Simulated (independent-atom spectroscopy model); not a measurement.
# RbTiCl₃: X-ray fluorescence

Material: RbTiCl₃, density 3.081 g/cm³ (from a DFT-relaxed cell). Simulated primary fluorescence of a thick homogeneous sample (Sherman equation, xraylib cascade cross sections); no secondary enhancement or detector response. Only a fixed set of main lines is modelled (Kα, Kβ; from Sc Lℓ, Lη, Lα, Lβ1-4,6,15, Lγ1-3; from Gd Mα and Mβ, which are rough), and Siegbahn partners within 80 eV are merged at their weighted mean. Lines under 1 keV or 0.3 % are left out.

Conditions: 17.479 keV photons, incidence 60°, take-off 40° from the surface.

```
energy (keV)  assignment  relative intensity  depth (μm)
       4.509    Ti Kα1,2                0.73         4.6
      13.375    Rb Kα1,2               100.0          35
      14.958    Rb Kβ1,3                18.0          40
      15.185      Rb Kβ2                 2.1          41
```

The depth is the 1/e sampling depth of each line in this geometry.

No peak is listed for Cl: its lines are not excited, lie outside the range or fall under the cut.
